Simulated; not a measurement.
Here is the system:

Nb4CoP:
```
Nb4CoP
1.0
    6.12171     0.00000     0.00000
    0.00000     6.12171     0.00000
    0.00000     0.00000     4.99855
P Co Nb
2 2 8
Cartesian
  3.06085   3.06085   1.24964
  3.06085   3.06085   3.74891
  0.00000   0.00000   1.24964
  0.00000   0.00000   3.74891
  0.96639   4.07843   0.00000
  2.04328   0.96639   0.00000
  5.15532   2.04328   0.00000
  4.07843   5.15532   0.00000
  0.96639   2.04328   2.49928
  2.04328   5.15532   2.49928
  5.15532   4.07843   2.49928
  4.07843   0.96639   2.49928
```

This is the r²SCAN-relaxed structure.

Question: All from r²SCAN in a plane-wave PAW code, unless another level is named. Give the electronic character.

Answer: metallic (no gap).

Question: Predict the density of states at the Fermi level.

Answer: 0.74 states/eV per atom (mean over ±0.08 eV).

Question: What about the formation energy from the elements (no fitted shifts)?

Answer: -44 kJ/mol of atoms.

Question: Predict the gap with spin–orbit coupling.

Answer: none (metallic).

Space group P4/mcc. The workflow started from an entry of the Crystallography Open Database (COD). Its standing as an ambient phase is unchecked. Symmetry was held in the r²SCAN relaxation; whether a distortion lowers the energy is not shown. The workflow began spin-polarised and lost its moments. The references are the lowest solids computed at this level, not always the standard phases. Scalar-relativistic: spin–orbit coupling is off unless named, which matters more the heavier the elements.

Potentials: the later of the program's two PAW sets.
